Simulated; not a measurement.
CoPtO₂ (R-3m), relaxed with PBE (plane waves, PAW): a = 2.854 Å, b = 2.854 Å, c = 17.901 Å, α = 90.00°, β = 90.00°, γ = 120.00°.

- ΔH_f (eV/atom): -0.82

Problem. The same phase is relaxed and computed with r²SCAN in the same code. What are the cell and these values now?

Solution. a = 2.821 Å, b = 2.821 Å, c = 17.803 Å, α = 90.00°, β = 90.00°, γ = 120.00°.

- ΔH_f (eV/atom): -1.06

Began spin-polarised and lost the moments: CoPtO2, R-3m (Pt on 3a, Co on 3b, O on 6c) with PBE; CoPtO2, R-3m (Pt on 3a, Co on 3b, O on 6c) with r²SCAN. All cells were relaxed under the symmetry of their starts (and spin orders); stability against distortions was not tested throughout. No Hubbard U is applied. Spin–orbit coupling is left out wherever it is not named.

Potentials: the later of the program's two PAW sets.

The program is a plane-wave DFT code.

Formation energies count from the lowest solids of the elements computed at the same level, not from gases.
